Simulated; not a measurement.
Input file for the program:

Input:
```yaml
crystal:
  lattice:
    - [1.5631941848, 0.9025105834, 5.9889016194]
    - [-1.5631941848, 0.9025105834, 5.9889016194]
    - [0.0, -1.8050211668, 5.9889016194]
  atoms:
    - { symbol: Mo, position: [0.0002431047, 0.0002431047, 0.0002431047] }
    - { symbol: S, position: [0.5804828844, 0.5804828844, 0.5804828844] }
    - { symbol: S, position: [0.7532540109, 0.7532540109, 0.7532540109] }
kpoints:
  mp_grid: { grid: [10, 10, 10] }
basis: { xc_grid: 2 }
hamiltonian:
  xc: lda
  pseudopotentials: { paw: { folder: ./paw }, kind: paw }
scf:
  occupations: { method: gaussian, width: 0.01 }
relax:
  f_tol: 0.002
  max_steps: 60
  cell: { stress_tol: 0.015 }
output: { eigenvalues: true }
```

Output (shortened):

```
basis.fft_grid_basis auto: the FFT boxes are laid along the combinations [[1, 0, -1], [0, 1, -1], [0, 0, 1]] of the cell's own vectors, 3.126, 3.126 and 6.255 …
Pseudopotential: Mo, paw, valence charge 14
Pseudopotential: S, paw, valence charge 6
Functional definition: SPW92
Crystal: 3 atoms, lattice volume = 50.695 Å³
Basis set: ecut = 420 eV, 999 PW (Γ), FFT grids on a1−a3, a2−a3, a3, exchange–correlation on 48×48×90 points (8 copies of the dense FFT grid, shifted against one another)
Bands: 17, of which v1, the nominal top of the filled ones, is band 13 counted from 1 (12 counted from 0)
Symmetry: 6 space group operations
Space group: R3m (ITA 160), of the structure as read, at distance tolerance 3.7e-5 Å
k-points: 116 of 1000 (time reversal used)
SCF iter   1: F=—  HF=-6585.760304 eV  |F-HF|=—  |Δ(HF+E_count)|=         —  Δρ=6.10e-2  dr2=2.38e0  ethr=3.10e-3  ⟨swp⟩=6.4  Hψ=11984  notcnv=0
preconditioner: auto → none
SCF iter   2: F=—  HF=-6585.020619 eV  |F-HF|=—  |Δ(HF+E_count)|=   7.40e-1  Δρ=2.51e-2  dr2=5.70e-1  ethr=3.10e-3  ⟨swp⟩=3.0  Hψ=5041  notcnv=0
SCF iter   3: F=—  HF=-6584.932318 eV  |F-HF|=—  |Δ(HF+E_count)|=   8.83e-2  Δρ=1.35e-2  dr2=8.11e-2  ethr=2.19e-3  ⟨swp⟩=2.4  Hψ=2998  notcnv=0
SCF iter   4: F=—  HF=-6584.915131 eV  |F-HF|=—  |Δ(HF+E_count)|=   1.72e-2  Δρ=2.46e-3  dr2=3.88e-3  ethr=3.12e-4  ⟨swp⟩=2.4  Hψ=3394  notcnv=0
SCF iter   5: F=—  HF=-6584.914402 eV  |F-HF|=—  |Δ(HF+E_count)|=   7.29e-4  Δρ=3.19e-4  dr2=4.15e-5  ethr=1.49e-5  ⟨swp⟩=3.2  Hψ=3595  notcnv=0
SCF iter   6: F=—  HF=-6584.914410 eV  |F-HF|=—  |Δ(HF+E_count)|=   7.61e-6  Δρ=7.49e-5  dr2=1.57e-6  ethr=1.59e-7  ⟨swp⟩=2.3  Hψ=3437  notcnv=0
SCF iter   7: F=-6584.914409 eV  HF=-6584.914409 eV  |F-HF|=2.38e-8  |Δ(HF+E_count)|=   2.71e-7  Δρ=9.36e-6  dr2=3.76e-8  ethr=3.85e-10  ⟨swp⟩=8.4  Hψ=11407  notcnv=0
SCF 1 converged in 7 iterations: F = -6584.914409 eV  dr2 = 3.76e-8
relax step   1: F+E_penalty+E_count = -6584.91440922 eV  Δ(F+E_penalty+E_count) = +0.000e0 eV  max|allowed force component| = 3.032e-3 eV/Å  Δτ_max = 0.0000 Å  P = -0.005 GPa  Ω = 50.695 Å³  (7 SCF iters, dr2 threshold 1.00e-7 eV, accepted)
Crystal: 3 atoms, lattice volume = 50.722 Å³
iter 1 solved again at ethr=1.10e-8 eV; its pass at ethr=3.10e-3 eV (dr2=2.86e-6 eV) is discarded
SCF iter   1: F=—  HF=-6584.914404 eV  |F-HF|=—  |Δ(HF+E_count)|=         —  Δρ=7.38e-5  dr2=2.42e-6  ethr=1.10e-8  ⟨swp⟩=3.1  Hψ=12792  notcnv=0
preconditioner: auto → none
SCF iter   2: F=—  HF=-6584.914403 eV  |F-HF|=—  |Δ(HF+E_count)|=   6.75e-7  Δρ=3.24e-5  dr2=6.14e-7  ethr=9.32e-9  ⟨swp⟩=2.0  Hψ=2784  notcnv=0
SCF iter   3: F=—  HF=-6584.914403 eV  |F-HF|=—  |Δ(HF+E_count)|=   9.18e-8  Δρ=1.48e-5  dr2=7.85e-8  ethr=2.36e-9  ⟨swp⟩=2.4  Hψ=2881  notcnv=0
SCF iter   4: F=—  HF=-6584.914403 eV  |F-HF|=—  |Δ(HF+E_count)|=   1.50e-8  Δρ=1.94e-6  dr2=2.55e-9  ethr=3.02e-10  ⟨swp⟩=2.2  Hψ=2815  notcnv=0
iter 5 did not close the SCF: its close was put off for the readings that it lacked (scf_convergence_deferred on its scf_iter line)
SCF iter   5: F=-6584.914403 eV  HF=-6584.914403 eV  |F-HF|=2.27e-11  |Δ(HF+E_count)|=  3.48e-10  Δρ=2.88e-7  dr2=3.47e-11  ethr=9.81e-12  ⟨swp⟩=2.1  Hψ=2789  notcnv=0
SCF iter   6: F=-6584.914403 eV  HF=-6584.914403 eV  |F-HF|=1.82e-12  |Δ(HF+E_count)|=  1.82e-12  Δρ=9.71e-8  dr2=2.07e-12  ethr=1.00e-12  ⟨swp⟩=3.3  Hψ=7099  notcnv=0
SCF 2 converged in 6 iterations: F = -6584.914403 eV  dr2 = 2.07e-12
relax step   2: F+E_penalty+E_count = -6584.91440306 eV  Δ(F+E_penalty+E_count) = +6.159e-6 eV  max|allowed force component| = 2.498e-3 eV/Å  Δτ_max = 0.0009 Å  P = -0.004 GPa  Ω = 50.722 Å³  energy of the carried Pulay correction = -6.730e-6 eV  (6 SCF …
Crystal: 3 atoms, lattice volume = 50.712 Å³
iter 1 solved again at ethr=1.50e-9 eV; its pass at ethr=3.10e-3 eV (dr2=3.89e-7 eV) is discarded
SCF iter   1: F=—  HF=-6584.914406 eV  |F-HF|=—  |Δ(HF+E_count)|=         —  Δρ=2.03e-5  dr2=4.44e-7  ethr=1.50e-9  ⟨swp⟩=2.8  Hψ=13161  notcnv=0
preconditioner: auto → none
SCF iter   2: F=—  HF=-6584.914406 eV  |F-HF|=—  |Δ(HF+E_count)|=   1.08e-7  Δρ=8.99e-6  dr2=4.93e-8  ethr=1.50e-9  ⟨swp⟩=2.0  Hψ=2784  notcnv=0
SCF iter   3: F=—  HF=-6584.914406 eV  |F-HF|=—  |Δ(HF+E_count)|=   1.12e-8  Δρ=4.60e-6  dr2=5.36e-9  ethr=1.90e-10  ⟨swp⟩=2.0  Hψ=2821  notcnv=0
iter 4 did not close the SCF: its close was put off for the readings that it lacked (scf_convergence_deferred on its scf_iter line)
SCF iter   4: F=-6584.914406 eV  HF=-6584.914406 eV  |F-HF|=2.28e-10  |Δ(HF+E_count)|=   1.08e-9  Δρ=6.92e-7  dr2=3.14e-10  ethr=2.06e-11  ⟨swp⟩=2.2  Hψ=2840  notcnv=0
iter 5 did not close the SCF: its close was put off for the readings that it lacked (scf_convergence_deferred on its scf_iter line)
SCF iter   5: F=-6584.914406 eV  HF=-6584.914406 eV  |F-HF|=2.73e-12  |Δ(HF+E_count)|=  4.46e-11  Δρ=9.69e-8  dr2=4.57e-12  ethr=1.21e-12  ⟨swp⟩=2.3  Hψ=3071  notcnv=0
SCF iter   6: F=-6584.914406 eV  HF=-6584.914406 eV  |F-HF|=9.09e-13  |Δ(HF+E_count)|=    0.00e0  Δρ=2.41e-8  dr2=1.65e-13  ethr=1.00e-12  ⟨swp⟩=2.6  Hψ=5871  notcnv=0
SCF 3 converged in 6 iterations: F = -6584.914406 eV  dr2 = 1.65e-13
relax step   3: F+E_penalty+E_count = -6584.91440624 eV  Δ(F+E_penalty+E_count) = -3.187e-6 eV  max|allowed force component| = 3.959e-4 eV/Å  Δτ_max = 0.0002 Å  P = +0.002 GPa  Ω = 50.712 Å³  energy of the carried Pulay correction = -4.365e-6 eV  (6 SCF …
Crystal: 3 atoms, lattice volume = 50.712 Å³
iter 1 solved again at ethr=1.22e-6 eV; its pass at ethr=3.10e-3 eV (dr2=3.18e-4 eV) is discarded
SCF iter   1: F=—  HF=-6584.914410 eV  |F-HF|=—  |Δ(HF+E_count)|=         —  Δρ=5.17e-6  dr2=1.82e-8  ethr=1.22e-6  ⟨swp⟩=3.2  Hψ=17623  notcnv=0
preconditioner: auto → none
SCF iter   2: F=—  HF=-6584.914411 eV  |F-HF|=—  |Δ(HF+E_count)|=   1.28e-6  Δρ=4.87e-6  dr2=2.64e-8  ethr=6.99e-11  ⟨swp⟩=4.3  Hψ=5298  notcnv=0
SCF iter   3: F=—  HF=-6584.914411 eV  |F-HF|=—  |Δ(HF+E_count)|=   6.65e-9  Δρ=2.47e-6  dr2=4.88e-9  ethr=6.99e-11  ⟨swp⟩=2.1  Hψ=2734  notcnv=0
SCF iter   4: F=—  HF=-6584.914411 eV  |F-HF|=—  |Δ(HF+E_count)|=   1.06e-9  Δρ=1.53e-6  dr2=1.69e-9  ethr=1.88e-11  ⟨swp⟩=1.4  Hψ=2233  notcnv=0
SCF iter   5: F=—  HF=-6584.914411 eV  |F-HF|=—  |Δ(HF+E_count)|=  4.93e-10  Δρ=4.65e-7  dr2=1.35e-10  ethr=6.50e-12  ⟨swp⟩=2.2  Hψ=2850  notcnv=0
SCF iter   6: F=—  HF=-6584.914411 eV  |F-HF|=—  |Δ(HF+E_count)|=  4.27e-11  Δρ=2.67e-7  dr2=4.96e-11  ethr=1.00e-12  ⟨swp⟩=1.8  Hψ=2323  notcnv=0
SCF iter   7: F=—  HF=-6584.914411 eV  |F-HF|=—  |Δ(HF+E_count)|=  1.73e-11  Δρ=7.14e-8  dr2=3.90e-12  ethr=1.00e-12  ⟨swp⟩=1.4  Hψ=2193  notcnv=0
SCF iter   8: F=-6584.914411 eV  HF=-6584.914411 eV  |F-HF|=0.00e0  |Δ(HF+E_count)|=  9.09e-13  Δρ=2.11e-8  dr2=1.81e-13  ethr=1.00e-12  ⟨swp⟩=6.9  Hψ=9419  notcnv=0
SCF 4 converged in 8 iterations: F = -6584.914411 eV  dr2 = 1.81e-13
relax step   4: F+E_penalty+E_count = -6584.91441086 eV  Δ(F+E_penalty+E_count) = -4.614e-6 eV  max|allowed force component| = 3.972e-4 eV/Å  Δτ_max = 0.0000 Å  P = +0.002 GPa  Ω = 50.712 Å³  stress off target by 4.38e-3 GPa  SCF on the basis re-selected at …
basis re-selected at this cell: Δ(F+E_penalty+E_count) = -4.614e-6 eV, ΔP = +0.000 GPa vs the last step
the relaxation is at rest under the 6 symmetry operations that the run kept from its start: a minimum is not shown …
SCF converged after 8 iterations
Free energy (F): -6584.914411 eV
Harris-Foulkes:  -6584.914411 eV  (|F-HF|=0.00e0)
Internal energy: -6584.914411 eV  (E = F + TS)
E sigma→0 (E₀):  -6584.914411 eV
Fermi energy:    12.067750 eV
--- Per-component energies (eV) ---
  E_band       = -139.715556
  E_kinetic    = 638.108914
  E_local      = -1866.406860  (includes V_loc(G=0)·N_el)
  E_nonlocal   = 224.396956
  E_hartree    = 717.571127
  E_xc         = -353.273998
  E_vxc        = -387.412032  (∫ρ·V_xc dr)
  E_paw        = -4253.619867  (= ΣΔE_a)
  E_vpaw       = -183.544828  (= ΣTr[D̂ρ^β])
  E_aug_tail   = 0.000037  (compensation charges beyond the density's cutoff)
  E_ewald      = -1692.469931
  E_core_change = 0.779211  (= ΣΔE_core)
  E_smearing   =  0.000000  (= −TS)
  E_closure    =  0.000000  (closes the sum)
  Σ components = -6584.914411   (vs F -6584.914411, Δ=0.00e0)
  [band-id]    e_kinetic+e_local+e_nonlocal+2·e_hartree+e_vxc+e_vpaw+e_augmentation_tail = -139.715558   (vs E_band -139.715556, Δ=-2.26e-6)
--- Forces (eV/Å), atoms counted from 1 ---
  atom   1  Mo     0.00000000     0.00000000    -0.00008508
  atom   2  S      0.00000000     0.00000000    -0.00031214
  atom   3  S      0.00000000     0.00000000     0.00039721
  max |Σ_I F_I| component: 8.44e-9 eV/Å
--- Stress (GPa, compression-positive) ---
        0.001553       0.000000       0.000000
        0.000000       0.001553       0.000000
        0.000000       0.000000       0.004378
  P = ⅓ Tr σ = 0.0025 GPa (0.025 kbar)
--- Band table (eV; the first three rows and the last of 116) ---
  k-point 0: bands = ["-49.7672", "-24.0200", "-23.7319", "-23.7319", "-3.6213", "-1.7458", "4.3512", "8.2122", "8.2122", "9.3559", "9.3559", "10.2295", "10.5733", "13.6936", "13.6936", "14.1529", "14.1529"]
  k-point 1: bands = ["-49.7626", "-24.0111", "-23.7769", "-23.7420", "-3.4566", "-1.6991", "4.5416", "7.8771", "8.3831", "8.8232", "9.1049", "10.2223", "10.7368", "13.5789", "13.6682", "13.9135", "14.0254"]
  k-point 2: bands = ["-49.7505", "-23.9876", "-23.8931", "-23.7685", "-2.9963", "-1.5679", "4.9906", "7.1796", "7.8939", "8.5654", "8.8482", "10.1117", "10.3789", "12.8859", "13.6314", "13.9802", "14.4643"]
  k-point 115: bands = ["-49.7672", "-24.0202", "-23.7319", "-23.7319", "-3.2536", "-2.3576", "5.6274", "7.7882", "8.1914", "8.1914", "9.3968", "9.3968", "11.7027", "13.8277", "13.8277", "13.9642", "13.9642"]
--- Relaxed structure (3 steps of the walk, 3 accepted, 1 SCFs on fresh bases) ---
  F+E_penalty+E_count = -6584.91441086 eV   max|allowed force component| = 3.972e-4 eV/Å   (the final SCF, on the basis selected at the relaxed cell)
  cell:  # Å, volume = 50.7124 Å³
    - [1.5631819923481387, 0.9025035440745728, 5.991065397591023]
    - [-1.5631819923481387, 0.9025035440745728, 5.991065397591023]
    - [0.0, -1.8050070881491456, 5.991065397591023]
  atoms:
    - { symbol: Mo, position: [0.0002417889230876412, 0.0002417889230876412, 0.0002417889230876412] }
    - { symbol: S, position: [0.5805202694318473, 0.5805202694318473, 0.5805202694318473] }
    - { symbol: S, position: [0.7532179416450652, 0.7532179416450652, 0.7532179416450652] }
```

Cost: around 21 core-seconds (rough) on shared cores.

The LDA relaxation kept the symmetry of its start. No spin polarisation was allowed. A crystal of weakly bound layers computed without a dispersion correction: the cell and the soft elastic constants depend strongly on that. Scalar-relativistic: spin–orbit coupling is off unless named, which matters more the heavier the elements.

Potentials: the earlier of the program's two PAW sets. The files were generated under PBE; for other functionals the program regenerates the frozen cores, and for LDA and PBEsol the local potential too.

The program is a plane-wave DFT code.
